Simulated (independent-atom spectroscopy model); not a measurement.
X-ray reflectivity of SrTiO₃ / Pd / WO₃ / Be / GaAs

Calculated: specular X-ray reflectivity by Parratt recursion with Névot-Croce roughness and Henke factors; no beam divergence or background; θ is the grazing angle of incidence, not 2θ. Photon energy 10000 eV; layers from the top.

```
 layer  density (g/cm³)  thickness (nm)  roughness of its top (nm)
SrTiO₃             4.42            42.8                       0.98
    Pd             10.9            4.41                       0.75
   WO₃             6.43            34.6                       0.29
    Be             1.77            1.96                       0.65
  GaAs             5.32       substrate                       0.64
```

(θ (°), log₁₀ R): (0.060, -0.01), (0.070, -0.01), (0.080, -0.01), (0.090, -0.01), (0.100, -0.01), (0.110, -0.01), (0.120, -0.02), (0.130, -0.02), (0.140, -0.02), (0.150, -0.02), (0.160, -0.03), (0.170, -0.03), (0.180, -0.03), (0.190, -0.04), (0.200, -0.05), (0.210, -0.06), (0.220, -0.07), (0.230, -0.12), (0.240, -0.37), (0.250, -0.56), (0.260, -0.29), (0.270, -0.68), (0.280, -1.32), (0.290, -0.51), (0.300, -0.43), (0.310, -0.67), (0.320, -1.26), (0.330, -1.26), (0.340, -0.77), (0.350, -0.62), (0.360, -0.72), (0.370, -1.09), (0.380, -1.59), (0.390, -1.50), (0.400, -1.10), (0.410, -0.89), (0.420, -0.91), (0.430, -1.13), (0.440, -1.54), (0.450, -1.81), (0.460, -1.68), (0.470, -1.41), (0.480, -1.23), (0.490, -1.22), (0.500, -1.41), (0.510, -1.71), (0.520, -1.88), (0.530, -1.90), (0.540, -1.86), (0.550, -1.71)

The reflectivity stays below one half from 0.27° on. Away from its ends the grid shows 6 minima deeper than 0.02 in log₁₀ R, and log₁₀ R is -1.7 at 0.55°.
